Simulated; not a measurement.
Relaxed TaS2 (CdI2 type):

```yaml
crystal:
  lattice:
    - [3.36644, 0.00000, 0.00000]
    - [-1.68322, 2.91543, 0.00000]
    - [0.00000, 0.00000, 5.95434]
  atoms:
    - { symbol: Ta, position: [0.00000, 0.00000, 0.00000] }
    - { symbol: S, position: [0.33333, 0.66667, 0.25511] }
    - { symbol: S, position: [0.66667, 0.33333, 0.74489] }
```

All values below come from r2SCAN+rVV10 (plane waves to 500 eV, PAW, scalar-relativistic). k mesh 13×13×7 (Γ-centred), Fermi-Dirac smearing 0.05 eV. With partly filled bands, energies and forces of such displacements shift with the k mesh and the smearing. Spin-orbit coupling is left out, though Ta is heavy. TaS2 is run without spin polarisation. TaS2 was relaxed with its symmetry unable to fall.

One atom of the cell was then moved (with its periodic images), all else fixed, and the forces (eV/Å) came out as:

```csv
atom,Fx,Fy,Fz
Ta1,0.361,0.497,1.249
S2,0.212,0.210,0.207
S3,-0.573,-0.707,-1.456
```

Q: Which atom was moved, and by which vector (Å)?

A: S3, by (0.09, 0.09, 0.09), 0.15 Å in all.

(A displaced cell: forces are minus the slopes of the energy, force constants its curvatures, and phonons follow from these.)
